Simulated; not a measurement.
Data:

ScOF:
```
CELL_PARAMETERS angstrom
      5.09174     0.00000     0.00000
      0.00000     5.06673     0.00000
     -0.90610     0.00000     5.07645
ATOMIC_POSITIONS crystal
  Sc 0.69253 0.47079 0.28821
  Sc 0.30747 0.52921 0.71179
  Sc 0.30747 0.97079 0.21179
  Sc 0.69253 0.02921 0.78821
  O  0.54519 0.74627 0.01189
  O  0.45481 0.25373 0.98811
  O  0.45481 0.24627 0.48811
  O  0.54519 0.75373 0.51189
  F  0.94287 0.32570 0.65738
  F  0.05713 0.67430 0.34262
  F  0.05713 0.82570 0.84262
  F  0.94287 0.17430 0.15738
```

This is the LDA-relaxed structure. Tensor components refer to the Cartesian frame of this cell.

All from LDA in a plane-wave PAW code, unless another level is named. Predict the electronic dielectric constant ε∞ (DFPT).

3.36 (xx), 4.09 (yy), 3.99 (zz).

What about the static dielectric constant ε0 (ions relaxed, cell fixed)?

8.67 (xx), 14.2 (yy), 13.1 (zz).

Next, the Born charges (a third of the trace)?

Sc +3.67, O -2.31, F -1.36 e.

Space group P2_1/c. The first step of the workflow began from a Materials Project structure, measured or hypothetical; the Crystallography Open Database copy checked does not list it. Whether it is the stable phase at ambient conditions was not checked. The LDA relaxation kept the symmetry of its start; of distortions, only those at the zone centre were tested. No spin polarisation was allowed.

Potentials: the later of the program's two PAW sets.
